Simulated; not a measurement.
## Two-dimensional MoTe2, first-principles data

MoTe2:
```
CELL_PARAMETERS angstrom
      3.41122     0.00000     0.00000
      0.00000     6.31140     0.00000
      0.00000     0.00000    48.00000
ATOMIC_POSITIONS crystal
  Te 0.00000 0.94644 0.39686
  Te 0.50000 0.45636 0.38483
  Mo 0.00000 0.55929 0.42614
  Te 0.50000 0.80927 0.45873
  Te 0.00000 0.29744 0.47112
  Mo 0.50000 0.19641 0.42982
  Te 0.50000 0.19073 0.54127
  Te 0.00000 0.70256 0.52888
  Mo 0.50000 0.80359 0.57018
  Te 0.00000 0.05356 0.60314
  Te 0.50000 0.54364 0.61517
  Mo 0.00000 0.44071 0.57386
```
The layer is periodic in x and y and isolated along z.

Method: PBE+D3(BJ) in a plane-wave PAW code. Lattice and atoms are relaxed at this level; other levels are named.

### Structure

* **In-plane lattice**: a = 3.411 Å, b = 6.311 Å
* **Distance between the outermost nuclei**: 11.06 Å

### Electronic structure

- Electronic character: metallic
- Work function: 4.43 eV

Space group P2/m (bilayer of the distorted octahedral 1T′ form, not of the semiconducting 2H form; started shifted by a/2). The layer was typed in or built on a layer type; whether it exists free-standing was not checked. Symmetry was held in the PBE+D3(BJ) relaxation; its stability against distortions is not shown here. The run is not spin-polarised. Spin–orbit coupling is left out wherever it is not named.

Potentials: the later of the program's two PAW sets.
